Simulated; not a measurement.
A starting guess for In:

```yaml
crystal:
  lattice:
    - [0.00000, 3.47709, 3.47709]
    - [3.47709, 0.00000, 3.47709]
    - [3.47709, 3.47709, 0.00000]
  atoms:
    - { symbol: In, position: [0.00000, 0.00000, 0.00000] }
    - { symbol: In, position: [0.25000, 0.25000, 0.25000] }
```

Question: What pressure does plane-wave PAW PBE find here?

Answer: -1.5 GPa.

Question: Cell and atoms are relaxed under the start's symmetry. What changes?

Answer: The volume shrinks by 9.8 % and the energy changes by -24 meV/atom; space group Fd-3m. Structure at the end of this first relaxation, on a coarse k-mesh:
```yaml
crystal:
  lattice:
    - [0.00000, 3.35939, 3.35939]
    - [3.35939, 0.00000, 3.35939]
    - [3.35939, 3.35939, 0.00000]
  atoms:
    - { symbol: In, position: [0.00000, 0.00000, 0.00000] }
    - { symbol: In, position: [0.25000, 0.25000, 0.25000] }
```

The start of the workflow was typed in or built on a structure type; neither database checked (COD, Materials Project) lists it. It is not the phase usual at ambient conditions (space group No. 139). Symmetry was held in the PBE relaxation; whether a distortion lowers the energy is not shown.

Potentials: the later of the program's two PAW sets.
